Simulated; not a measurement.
Mo2Cl2N:
```yaml
crystal:
  lattice:
    - [2.98497, 0.00000, 0.00000]
    - [-1.49248, 2.58506, 0.00000]
    - [0.00000, 0.00000, 39.00000]
  atoms:
    - { symbol: Cl, position: [0.33333, 0.66667, 0.41793] }
    - { symbol: Mo, position: [0.66667, 0.33333, 0.46470] }
    - { symbol: N, position: [0.00000, 0.00000, 0.50000] }
    - { symbol: Mo, position: [0.33333, 0.66667, 0.53530] }
    - { symbol: Cl, position: [0.66667, 0.33333, 0.58207] }
```
The layer is periodic in x and y and isolated along z.

Relaxed with PBE. Special points in fractions of this cell's reciprocal vectors: Γ (0.000, 0.000, 0.000); M (0.500, 0.000, 0.000); K (0.333, 0.333, 0.000).

### Question
List the band energies nearest the Fermi level at these points for PBE with spin–orbit coupling in a plane-wave PAW code.

### Answer
In eV from the Fermi level; about four levels below and three above (degenerate sets whole), none deeper than 8.9 eV; points with the same levels are listed once.

| k | below | above |
|---|---|---|
| Γ | -0.28 -0.28 -0.22 -0.22 | 0.40 0.40 0.47 0.47 |
| M | -3.43 -3.43 -1.72 -1.72 | 1.02 1.02 1.13 1.13 |
| K | -0.35 -0.35 -0.25 -0.25 | 0.86 0.86 0.87 0.87 |

Space group P-3m1 (M2XT2 MXene (fcc sites)-type). The layer was typed in or built on a layer type; whether it exists free-standing was not checked. The cell was relaxed with PBE under the symmetry of its start. In PBE without spin–orbit coupling this structure is dynamically unstable (imaginary phonons at Γ). The workflow began spin-polarised and lost its moments.

Potentials: the later of the program's two PAW sets.
